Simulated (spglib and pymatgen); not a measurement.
# ZrSi₂: a form to analyse

Space group Cmcm (No. 63); a = 3.683 Å, b = 14.871 Å, c = 3.673 Å, α = β = γ = 90.00°

```csv
atom,site,symmetry,x,y,z
Zr,4c,m2m,0.0000,0.1059,0.7500
Si,4c,m2m,0.0000,0.5515,0.2500
Si,4c,m2m,0.0000,0.2502,0.2500
```

Problem. List the spots of the zero-order Laue zone for the beam along [211].

Solution. one of each Friedel pair, out to 0.87 1/Å (kinematic intensities, thin crystal, no double diffraction; above 0.5 % of the strongest):

| hkl | g (1/Å) | d (Å) | I (%) |
|---|---|---|---|
| 1 -1 -1 | 0.390 | 2.562 | 2.8 |
| 1 -3 1 | 0.434 | 2.303 | 100 |
| 2 -4 0 | 0.606 | 1.650 | 1.6 |
| 1 1 -3 | 0.863 | 1.158 | 0.8 |
| 2 -6 2 | 0.868 | 1.152 | 9.7 |

Coordinates from mp-1515 of the Materials Project (computed, not measured). Analysis: spglib and pymatgen, 0.01 Å.
